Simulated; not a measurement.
CdCO3:
```yaml
crystal:
  lattice:
    - [2.49919, 1.44291, 5.54600]
    - [-2.49919, 1.44291, 5.54600]
    - [0.00000, -2.88582, 5.54600]
  atoms:
    - { symbol: Cd, position: [0.00000, 0.00000, 0.00000] }
    - { symbol: Cd, position: [0.50000, 0.50000, 0.50000] }
    - { symbol: C, position: [0.25000, 0.25000, 0.25000] }
    - { symbol: C, position: [0.75000, 0.75000, 0.75000] }
    - { symbol: O, position: [0.50921, 0.99079, 0.25000] }
    - { symbol: O, position: [0.25000, 0.50921, 0.99079] }
    - { symbol: O, position: [0.99079, 0.25000, 0.50921] }
    - { symbol: O, position: [0.49079, 0.00921, 0.75000] }
    - { symbol: O, position: [0.75000, 0.49079, 0.00921] }
    - { symbol: O, position: [0.00921, 0.75000, 0.49079] }
```

Relaxed with PBE. Special points in fractions of this cell's reciprocal vectors: Γ (0.000, 0.000, 0.000); T (0.500, 0.500, 0.500); H2 (0.788, 0.212, 0.500); H0 (0.500, -0.212, 0.212); L (0.500, 0.000, 0.000); S0 (0.356, -0.356, 0.000); S2 (0.644, 0.000, 0.356); F (0.500, 0.000, 0.500).

List the band energies nearest the valence-band maximum at these points for DFT-PBE with PAW potentials.

In eV from the valence-band maximum; about four levels below and three above (degenerate sets whole), none deeper than 8.9 eV; points with the same levels are listed once.

```tsv
k	below	above
Γ	-1.22 -1.22 -1.15 -0.99 -0.99	2.64 4.13 5.08
T	-1.51 -1.51 -1.50 -1.50 -1.50 -1.50	3.36 3.36 5.96 5.96
H2	-1.45 -1.45 -0.21 -0.21	5.12 5.12 5.65 5.65
L	-1.28 -1.28 -0.32 -0.32	4.75 4.75 5.55 5.55
S0	-1.57 -1.39 -0.26 -0.12	5.10 5.26 5.55
F	-1.56 -1.08 -0.68 0.00	4.86 5.35 5.38
```

Space group R-3c. The workflow started from an entry of the Crystallography Open Database (COD). Whether it is the stable phase at ambient conditions was not checked. Symmetry was held in the PBE relaxation; its stability against distortions is not shown here. Scalar-relativistic: spin–orbit coupling is off unless named, which matters more the heavier the elements.

Potentials: the later of the program's two PAW sets.
